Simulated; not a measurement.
**Cs6AlSb3: field gradients at two levels of theory**

Cell: a COD entry whose atoms were relaxed with PBE, the cell held.

```cif
data_Cs6AlSb3
_symmetry_space_group_name_H-M 'P2_1/m'
_symmetry_Int_Tables_number 11
_cell_length_a 10.8446
_cell_length_b 6.5069
_cell_length_c 12.7074
_cell_angle_alpha 90.000
_cell_angle_beta 100.950
_cell_angle_gamma 90.000
loop_
_atom_site_label
_atom_site_type_symbol
_atom_site_symmetry_multiplicity
_atom_site_Wyckoff_symbol
_atom_site_fract_x
_atom_site_fract_y
_atom_site_fract_z
Cs1 Cs 2 e 0.6195 0.2500 0.1748
Cs3 Cs 2 e 0.2549 0.2500 0.2831
Cs5 Cs 2 e 0.9575 0.2500 0.4223
Cs7 Cs 2 e 0.5978 0.2500 0.8653
Cs9 Cs 2 e 0.6311 0.2500 0.5186
Cs11 Cs 2 e 0.9470 0.2500 0.0521
Al Al 2 e 0.8248 0.7500 0.2209
Sb15 Sb 2 e 0.6885 0.7500 0.3764
Sb17 Sb 2 e 0.0720 0.7500 0.2683
Sb19 Sb 2 e 0.7124 0.7500 0.0173
```

One atom of each set is listed.

First run. All values are calculated (DFT, PBE, plane waves and PAW, scalar-relativistic, 420 eV cutoff, Γ-centred 3×5×3 k-points, Fermi–Dirac smearing 0.02 eV), not measured.

| site | V_zz (10²¹ V/m²) | η |
| --- | --- | --- |
| Cs1 | 10.05 | 0.78 |
| Cs3 | 9.45 | 0.36 |
| Cs5 | 2.98 | 0.37 |
| Cs7 | -6.10 | 0.19 |
| Cs9 | 3.38 | 0.30 |
| Cs11 | -1.48 | 0.47 |
| Al | 4.28 | 0.12 |
| Sb15 | 11.36 | 0.87 |
| Sb17 | -13.74 | 0.61 |
| Sb19 | -14.49 | 0.89 |

Second run. The same atoms and settings, except that the functional is r2SCAN and the cutoff is 500 eV.

**Question.** Given the first result, estimate the second.

**Answer.** 

```tsv
site	V_zz	η	change of V_zz
Cs1	10.71	0.79	+0.66
Cs3	10.04	0.36	+0.59
Cs5	3.25	0.45	+0.27
Cs7	-6.40	0.17	-0.30
Cs9	3.72	0.33	+0.34
Cs11	-1.83	0.44	-0.35
Al	4.36	0.12	+0.08
Sb15	11.98	0.83	+0.62
Sb17	-14.30	0.64	-0.56
Sb19	-15.03	0.91	-0.54
```

The largest change of V_zz is on Cs1, from 10.05 to 10.71. In per cent, |V_zz| changes by +5 to +24 on Cs, +2 on Al, +4 to +5 on Sb (all sites that start above 0.5).

Without spin–orbit coupling (the program notes it for Cs and Sb) the gradients can shift by some per cent, and by up to a factor of two, as the program warns.
For the first run: With these PAW files V_zz is typically within 2 to 3 % of all-electron values, but misses above 10 % occur on Sb.
For the second run: With these PAW files V_zz is typically within 2 to 3 % of all-electron values, but misses above 10 % occur on Al, Sb.

Timing: of two timed runs behind this (inputs of 20 atoms), the shorter took 3.1 min of wall time and the longer 3.3 min, on one thread of Intel Xeon 6975P-C (Granite Rapids). Launch command: `dft run input.yaml --threads 1 --pin off --max-ram 3072MiB --backend cpu --events-out ev --progress --plain --runs-dir out`. The hosts were shared with other jobs. The program was a development build.
